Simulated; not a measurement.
Input file for the program:

Input:
```yaml
crystal:
  lattice:
    - [1.7843879532, 1.0302168651, 9.3372595473]
    - [-1.7843879532, 1.0302168651, 9.3372595473]
    - [0.0, -2.0604337302, 9.3372595473]
  atoms:
    - { symbol: Hf, position: [0.8797571483, 0.8797571483, 0.8797571483] }
    - { symbol: Hf, position: [0.1202428517, 0.1202428517, 0.1202428517] }
    - { symbol: N, position: [0.8027844498, 0.8027844498, 0.8027844498] }
    - { symbol: N, position: [0.1972155502, 0.1972155502, 0.1972155502] }
    - { symbol: Cl, position: [0.6108315033, 0.6108315033, 0.6108315033] }
    - { symbol: Cl, position: [0.3891684967, 0.3891684967, 0.3891684967] }
kpoints:
  mp_grid: { grid: [9, 9, 9] }
hamiltonian:
  xc: r2scan
  dispersion: d4
  pseudopotentials: { kind: paw }
scf:
  occupations: { method: gaussian, width: 0.01 }
relax:
  f_tol: 0.01
  max_steps: 60
  cell: { stress_tol: 0.015 }
output: { eigenvalues: true }
```

Output (shortened):

```
basis.fft_grid_basis auto: the FFT boxes are laid along the combinations [[1, 0, -1], [0, 1, -1], [0, 0, 1]] of the cell's own vectors, 3.569, 3.569 and 9.562 …
Pseudopotential: Hf, paw, valence charge 26
Pseudopotential: N, paw, valence charge 5
Pseudopotential: Cl, paw, valence charge 7
Functional definition: r2SCAN
Crystal: 6 atoms, lattice volume = 102.988 Å³
Basis set: ecut = 500 eV, 2651 PW (Γ), FFT grids on a1−a3, a2−a3, a3, exchange–correlation on 108×108×288 points (64 copies of the dense FFT grid, shifted against one another)
Bands: 46, of which v1, the nominal top of the filled ones, is band 38 counted from 1 (37 counted from 0)
Symmetry: 12 space group operations
Space group: R-3m (ITA 166), of the structure as read, at distance tolerance 4.7e-5 Å
k-points: 85 of 729
SCF iter   1: F=—  HF=-34415.993314 eV  |F-HF|=—  |Δ(HF+E_count)|=         —  Δρ=8.49e-3  dr2=6.46e-2  dr2_τ=3.62e-1  ethr=1.77e-3  ⟨swp⟩=6.7  Hψ=13940  notcnv=0
preconditioner: auto → Resta (q_TF=auto, 2.594 Å⁻¹)
SCF iter   2: F=—  HF=-34416.070176 eV  |F-HF|=—  |Δ(HF+E_count)|=   7.69e-2  Δρ=4.34e-3  dr2=1.39e-2  dr2_τ=2.15e-3  ethr=8.50e-5  ⟨swp⟩=2.8  Hψ=8506  notcnv=0  defer=194
SCF iter   3: F=—  HF=-34416.068459 eV  |F-HF|=—  |Δ(HF+E_count)|=   1.72e-3  Δρ=2.79e-3  dr2=3.89e-3  dr2_τ=5.09e-4  ethr=1.83e-5  ⟨swp⟩=2.0  Hψ=6463  notcnv=0  defer=194
SCF iter   4: F=—  HF=-34416.069014 eV  |F-HF|=—  |Δ(HF+E_count)|=   5.56e-4  Δρ=1.29e-3  dr2=1.59e-3  dr2_τ=1.40e-4  ethr=5.12e-6  ⟨swp⟩=3.0  Hψ=7143  notcnv=0  defer=194
SCF iter   5: F=—  HF=-34416.068987 eV  |F-HF|=—  |Δ(HF+E_count)|=   2.69e-5  Δρ=2.36e-4  dr2=4.26e-5  dr2_τ=5.74e-6  ethr=2.09e-6  ⟨swp⟩=2.0  Hψ=6572  notcnv=0  defer=194
SCF iter   6: F=—  HF=-34416.069006 eV  |F-HF|=—  |Δ(HF+E_count)|=   1.85e-5  Δρ=6.18e-5  dr2=4.75e-6  dr2_τ=3.39e-7  ethr=5.60e-8  ⟨swp⟩=2.0  Hψ=6928  notcnv=0  defer=194
SCF iter   7: F=—  HF=-34416.069007 eV  |F-HF|=—  |Δ(HF+E_count)|=   1.17e-6  Δρ=1.49e-5  dr2=3.26e-7  dr2_τ=1.74e-8  ethr=6.26e-9  ⟨swp⟩=2.0  Hψ=6085  notcnv=0  defer=194
SCF iter   8: F=-34416.069007 eV  HF=-34416.069007 eV  |F-HF|=4.21e-9  |Δ(HF+E_count)|=   4.63e-9  Δρ=2.73e-6  dr2=8.42e-9  dr2_τ=7.45e-10  ethr=1.32e-10  ⟨swp⟩=10.9  Hψ=17886  notcnv=0
SCF 1 converged in 8 iterations: F = -34416.069007 eV  dr2 = 8.42e-9
relax step   1: F+E_penalty+E_count = -34416.06900687 eV  Δ(F+E_penalty+E_count) = +0.000e0 eV  max|allowed force component| = 7.841e-3 eV/Å  Δτ_max = 0.0000 Å  P = -0.014 GPa  Ω = 102.988 Å³  (8 SCF iters, dr2 threshold 1.00e-7 eV, accepted)
Crystal: 6 atoms, lattice volume = 102.961 Å³
iter 1 solved again at ethr=1.78e-8 eV; its pass at ethr=3.10e-3 eV (dr2=1.35e-5 eV) is discarded
SCF iter   1: F=—  HF=-34416.069011 eV  |F-HF|=—  |Δ(HF+E_count)|=         —  Δρ=8.54e-5  dr2=1.35e-5  dr2_τ=3.76e-5  ethr=1.78e-8  ⟨swp⟩=2.1  Hψ=17133  notcnv=0
preconditioner: auto → Resta (q_TF=auto, 2.594 Å⁻¹)
SCF iter   2: F=—  HF=-34416.069010 eV  |F-HF|=—  |Δ(HF+E_count)|=   8.15e-7  Δρ=4.18e-5  dr2=1.99e-6  dr2_τ=1.50e-7  ethr=1.78e-8  ⟨swp⟩=2.0  Hψ=5702  notcnv=0
SCF iter   3: F=—  HF=-34416.069013 eV  |F-HF|=—  |Δ(HF+E_count)|=   3.57e-6  Δρ=1.22e-5  dr2=1.57e-7  dr2_τ=1.23e-8  ethr=2.62e-9  ⟨swp⟩=2.0  Hψ=4754  notcnv=0
SCF iter   4: F=—  HF=-34416.069013 eV  |F-HF|=—  |Δ(HF+E_count)|=   2.28e-9  Δρ=3.95e-6  dr2=1.23e-8  dr2_τ=1.78e-9  ethr=2.07e-10  ⟨swp⟩=2.0  Hψ=7023  notcnv=0
SCF iter   5: F=-34416.069013 eV  HF=-34416.069013 eV  |F-HF|=1.62e-9  |Δ(HF+E_count)|=   2.31e-9  Δρ=1.60e-6  dr2=2.19e-9  dr2_τ=3.91e-10  ethr=5.72e-12  ⟨swp⟩=5.1  Hψ=15570  notcnv=0
SCF 2 converged in 5 iterations: F = -34416.069013 eV  dr2 = 2.19e-9
relax step   2: F+E_penalty+E_count = -34416.06901337 eV  Δ(F+E_penalty+E_count) = -6.498e-6 eV  max|allowed force component| = 7.408e-3 eV/Å  Δτ_max = 0.0004 Å  P = +0.005 GPa  Ω = 102.961 Å³  energy of the carried Pulay correction = +4.494e-6 eV  (5 SCF …
Crystal: 6 atoms, lattice volume = 102.961 Å³
iter 1 solved again at ethr=1.37e-7 eV; its pass at ethr=3.10e-3 eV (dr2=1.04e-4 eV) is discarded
SCF iter   1: F=—  HF=-34416.069011 eV  |F-HF|=—  |Δ(HF+E_count)|=         —  Δρ=1.78e-6  dr2=2.37e-9  dr2_τ=4.91e-10  ethr=1.37e-7  ⟨swp⟩=4.0  Hψ=27017  notcnv=0
preconditioner: auto → Resta (q_TF=auto, 2.594 Å⁻¹)
SCF iter   2: F=—  HF=-34416.069011 eV  |F-HF|=—  |Δ(HF+E_count)|=   3.54e-7  Δρ=1.08e-6  dr2=1.06e-9  dr2_τ=2.24e-10  ethr=3.12e-12  ⟨swp⟩=3.8  Hψ=11347  notcnv=0
SCF iter   3: F=—  HF=-34416.069011 eV  |F-HF|=—  |Δ(HF+E_count)|=  2.33e-10  Δρ=6.73e-7  dr2=4.68e-10  dr2_τ=2.66e-11  ethr=1.40e-12  ⟨swp⟩=2.0  Hψ=5088  notcnv=0
SCF iter   4: F=—  HF=-34416.069011 eV  |F-HF|=—  |Δ(HF+E_count)|=  3.35e-10  Δρ=2.41e-7  dr2=6.85e-11  dr2_τ=8.98e-12  ethr=1.00e-12  ⟨swp⟩=3.0  Hψ=6730  notcnv=0
SCF iter   5: F=—  HF=-34416.069011 eV  |F-HF|=—  |Δ(HF+E_count)|=  2.91e-11  Δρ=1.11e-7  dr2=8.25e-12  dr2_τ=1.21e-12  ethr=1.00e-12  ⟨swp⟩=1.0  Hψ=3910  notcnv=0
SCF iter   6: F=-34416.069011 eV  HF=-34416.069011 eV  |F-HF|=2.91e-11  |Δ(HF+E_count)|=  2.91e-11  Δρ=3.23e-8  dr2=1.09e-12  dr2_τ=1.91e-13  ethr=1.00e-12  ⟨swp⟩=5.6  Hψ=16669  notcnv=0
SCF 3 converged in 6 iterations: F = -34416.069011 eV  dr2 = 1.09e-12
relax step   3: F+E_penalty+E_count = -34416.06901102 eV  Δ(F+E_penalty+E_count) = +2.345e-6 eV  max|allowed force component| = 7.392e-3 eV/Å  Δτ_max = 0.0000 Å  P = +0.005 GPa  Ω = 102.961 Å³  stress off target by 1.21e-2 GPa  SCF on the basis re-selected at …
basis re-selected at this cell: Δ(F+E_penalty+E_count) = +2.345e-6 eV, ΔP =  0.000 GPa vs the last step
the relaxation is at rest under the 12 symmetry operations that the run kept from its start: a minimum is not shown …
SCF converged after 6 iterations
Stability not checked: this state was not tested for a lower state beside it, because too few of the mixer's solves of this state at the end of the SCF gave a …
Free energy (F): -34416.069011 eV
Harris-Foulkes:  -34416.069011 eV  (|F-HF|=2.91e-11)
Internal energy: -34416.069011 eV  (E = F + TS)
E sigma→0 (E₀):  -34416.069011 eV
Fermi energy:    11.669573 eV
--- Per-component energies (eV) ---
  E_band       = -330.246657
  E_kinetic    = 1431.993511
  E_local      = -20211.183428  (includes V_loc(G=0)·N_el)
  E_nonlocal   = -2348.169442
  E_hartree    = 9478.298418
  E_xc         = -896.580963
  E_vxc        = -1027.495884  (∫ρ·V_xc dr)
  E_paw        = -15494.022002  (= ΣΔE_a)
  E_vpaw       = 2815.756631  (= ΣTr[D̂ρ^β])
  E_aug_tail   = 0.000113  (compensation charges beyond the density's cutoff)
  E_vtau       = 52.255063  (kinetic-family band-sum trace: ∫τ·v_τ [+ j·A + Jᵃ·Aᵃ] dr)
  E_ewald      = -6376.207315
  E_disp       = -0.509004  (pairwise vdW)
  E_core_change = 0.311101  (= ΣΔE_core)
  E_smearing   =  0.000000  (= −TS)
  E_closure    = 0.000000  (closes the sum)
  Σ components = -34416.069011   (vs F -34416.069011, Δ=0.00e0)
  [band-id]    e_kinetic+e_local+e_nonlocal+2·e_hartree+e_vxc+e_vpaw+e_augmentation_tail+e_vtau = -330.246600   (vs E_band -330.246657, Δ=5.66e-5)
--- Forces (eV/Å), atoms counted from 1 ---
  atom   1  Hf     0.00000000     0.00000000    -0.00739232
  atom   2  Hf     0.00000000     0.00000000     0.00739232
  atom   3  N      0.00000000     0.00000000    -0.00266985
  atom   4  N      0.00000000     0.00000000     0.00266985
  atom   5  Cl     0.00000000     0.00000000     0.00158903
  atom   6  Cl     0.00000000     0.00000000    -0.00158903
  max |Σ_I F_I| component: 6.51e-19 eV/Å
--- Stress (GPa, compression-positive) ---
        0.012088       0.000000       0.000000
        0.000000       0.012088       0.000000
        0.000000       0.000000      -0.009044
  P = ⅓ Tr σ = 0.0050 GPa (0.050 kbar)
--- Band table (eV; the first three rows and the last of 85) ---
  k-point 0: bands = ["-52.3983", "-52.3772", "-20.6926", "-20.3616", "-20.3616", "-20.3406", "-20.2969", "-20.2969", "-5.6573", "-5.2405", "-4.0636", "-3.4705", "-0.7967", "-0.7967", "-0.7956", "-0.7873", "-0.7873", "-0.7651", "-0.7625", "-0.7625", …
  k-point 1: bands = ["-52.3965", "-52.3766", "-20.6860", "-20.4186", "-20.3717", "-20.3302", "-20.3237", "-20.3029", "-5.5416", "-5.1705", "-4.0183", "-3.4236", "-0.7991", "-0.7962", "-0.7958", "-0.7853", "-0.7821", "-0.7645", "-0.7643", "-0.7632", …
  k-point 2: bands = ["-52.3919", "-52.3751", "-20.6766", "-20.5232", "-20.3984", "-20.3967", "-20.3261", "-20.3187", "-5.2612", "-5.0031", "-3.8809", "-3.2973", "-0.8018", "-0.7947", "-0.7938", "-0.7809", "-0.7740", "-0.7676", "-0.7655", "-0.7636", …
  k-point 84: bands = ["-52.3965", "-52.3766", "-20.6860", "-20.4186", "-20.3717", "-20.3302", "-20.3237", "-20.3029", "-5.4430", "-5.3047", "-3.9634", "-3.4392", "-0.7991", "-0.7962", "-0.7958", "-0.7853", "-0.7823", "-0.7645", "-0.7641", "-0.7632", …
--- Relaxed structure (2 steps of the walk, 2 accepted, 1 SCFs on fresh bases) ---
  F+E_penalty+E_count = -34416.06901102 eV   max|allowed force component| = 7.392e-3 eV/Å   (the final SCF, on the basis selected at the relaxed cell)
  cell:  # Å, volume = 102.9611 Å³
    - [1.7843186782391594, 1.0301768692014566, 9.335501671020069]
    - [-1.7843186782391594, 1.0301768692014566, 9.335501671020069]
    - [0.0, -2.060353738402913, 9.335501671020069]
  atoms:
    - { symbol: Hf, position: [0.8797709843796873, 0.8797709843796873, 0.8797709843796873] }
    - { symbol: Hf, position: [0.12022901562031255, 0.12022901562031255, 0.12022901562031255] }
    - { symbol: N, position: [0.8027982607935903, 0.8027982607935903, 0.8027982607935903] }
    - { symbol: N, position: [0.19720173920640954, 0.19720173920640954, 0.19720173920640954] }
    - { symbol: Cl, position: [0.6108402852480643, 0.6108402852480643, 0.6108402852480643] }
    - { symbol: Cl, position: [0.3891597147519355, 0.3891597147519355, 0.3891597147519355] }
```

Cost: roughly 110 core-seconds on shared cores.

The first step of the workflow began from a Materials Project structure, measured or hypothetical; the Crystallography Open Database copy checked does not list it. Whether it is the stable phase at ambient conditions was not checked. The cell was relaxed with r²SCAN+D4 under the symmetry of its start; whether a distortion lowers the energy is not shown. No spin polarisation was allowed. Spin–orbit coupling is left out wherever it is not named.

Potentials: the later of the program's two PAW sets.

The program is a plane-wave DFT code.
